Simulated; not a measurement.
## Polymorphs and borrowed structures of KBrF₄

KBrF₄ was placed in 8 structures, taken from a database of computed structures, borrowed from other compounds or built from prototypes, and relaxed with PBEsol and then r2SCAN+rVV10, symmetry kept. Energies are static, from a final single point; gaps are the least over its mesh and special points. Computed values for non-magnetic cells; some structures come from databases, others from prototypes and may be hypothetical.

```json
{"start": "database cell I4/mcm (12 atoms)", "ends in": "I4/mcm", "volume (Å³/atom)": "16.99", "energy, r2SCAN+rVV10 (meV/atom)": "0", "gap, r2SCAN+rVV10 (eV)": "3.76", "shaken (PBEsol)": "not tested"}
{"start": "BaSrI4 type (No. 166)", "ends in": "R-3m", "volume (Å³/atom)": "14.90", "energy, r2SCAN+rVV10 (meV/atom)": "374", "gap, r2SCAN+rVV10 (eV)": "metal", "shaken (PBEsol)": "falls 306 meV"}
{"start": "BPS4 type (No. 23)", "ends in": "Immm", "volume (Å³/atom)": "17.03", "energy, r2SCAN+rVV10 (meV/atom)": "71", "gap, r2SCAN+rVV10 (eV)": "3.61", "shaken (PBEsol)": "falls 28 meV"}
{"start": "RbAlF4 type (No. 123)", "ends in": "P4/mmm", "volume (Å³/atom)": "20.28", "energy, r2SCAN+rVV10 (meV/atom)": "382", "gap, r2SCAN+rVV10 (eV)": "metal", "shaken (PBEsol)": "falls 131 meV"}
{"start": "NaHoF4 type (No. 123)", "ends in": "P4/mmm", "volume (Å³/atom)": "15.30", "energy, r2SCAN+rVV10 (meV/atom)": "612", "gap, r2SCAN+rVV10 (eV)": "metal", "shaken (PBEsol)": "falls 554 meV"}
{"start": "CaPbI4 type (No. 10)", "ends in": "P2/m", "volume (Å³/atom)": "16.41", "energy, r2SCAN+rVV10 (meV/atom)": "324", "gap, r2SCAN+rVV10 (eV)": "metal", "shaken (PBEsol)": "falls 287 meV"}
{"start": "AlSbO4 type (No. 65)", "ends in": "Cmmm", "volume (Å³/atom)": "17.76", "energy, r2SCAN+rVV10 (meV/atom)": "352", "gap, r2SCAN+rVV10 (eV)": "0.03", "shaken (PBEsol)": "falls 290 meV"}
{"start": "InPS4 type (No. 82)", "ends in": "I-4m2", "volume (Å³/atom)": "20.08", "energy, r2SCAN+rVV10 (meV/atom)": "65", "gap, r2SCAN+rVV10 (eV)": "4.14", "shaken (PBEsol)": "returns (6 atoms)"}
```
Energies count from the lowest cell; the last column tells what a randomly displaced small cell does when relaxed without symmetry, which tests only the distortions that fit it.

Of the symmetric cells the lowest is the one started from database cell I4/mcm (12 atoms), which ends in I4/mcm (No. 140), 65 meV an atom below the next (InPS4 type (No. 82)). With PBEsol some shaken cells land within 15 meV an atom of the lowest symmetric one. Other structures, not tried here, could lie lower.

The falls are PBEsol's, in meV an atom on the shaken cell's own mesh; a cell that falls isn't a minimum, and its place in the table may change once it distorts.

The cells in order of energy (the first three):
- database cell I4/mcm (12 atoms): I4/mcm, 16.99 Å³ an atom. K is surrounded by 8 F at 2.69 Å; Br is surrounded by 4 F at 1.91 Å; F is surrounded by 1 Br at 1.91 Å and 2 K at 2.69 Å.
- InPS4 type (No. 82): I-4m2, 20.08 Å³ an atom. Around K lie 8 F at 2.72 Å; around Br lie 4 F at 1.91 Å; around F lie 1 Br at 1.91 Å and 2 K at 2.72 Å.
- BPS4 type (No. 23): Immm, 17.03 Å³ an atom. K has 12 F at 2.76–3.13 Å; Br has 4 F at 1.90 Å; F has 1 Br at 1.90 Å and 3 K at 2.76–3.13 Å.

The lowest symmetric cell:
```
K Br F
1.0
    -3.04906    3.04906    5.48160
     3.04906   -3.04906    5.48160
     3.04906    3.04906   -5.48160
K Br F
2 2 8
Direct
  0.75000 0.75000 0.00000
  0.25000 0.25000 0.00000
  0.00000 0.50000 0.50000
  0.50000 0.00000 0.50000
  0.96656 0.46656 0.18621
  0.71966 0.21966 0.18621
  0.03344 0.53344 0.81379
  0.53344 0.71966 0.50000
  0.28034 0.78034 0.81379
  0.78034 0.96656 0.50000
  0.46656 0.28034 0.50000
  0.21966 0.03344 0.50000
```

Spin-orbit coupling is left out.

Wall times with 6 to 12 atoms in the input: r2SCAN+rVV10 single point (8 runs), 17 to 61 s each; r2SCAN+rVV10 relaxation (8 runs), 69 s to 4.7 min each; PBEsol relaxation (15 runs), 38 s to 10 min each. They ran on 2 to 4 threads of various AMD EPYC, Arm Neoverse and Intel Xeon processors. Launch command of the longest: `dft run input.yaml --threads 2 --pin off --max-ram 2211MiB --backend cpu --events-out ev --progress --plain --runs-dir out`. This isn't a like-for-like benchmark. The hosts were shared, and the program was a development build.
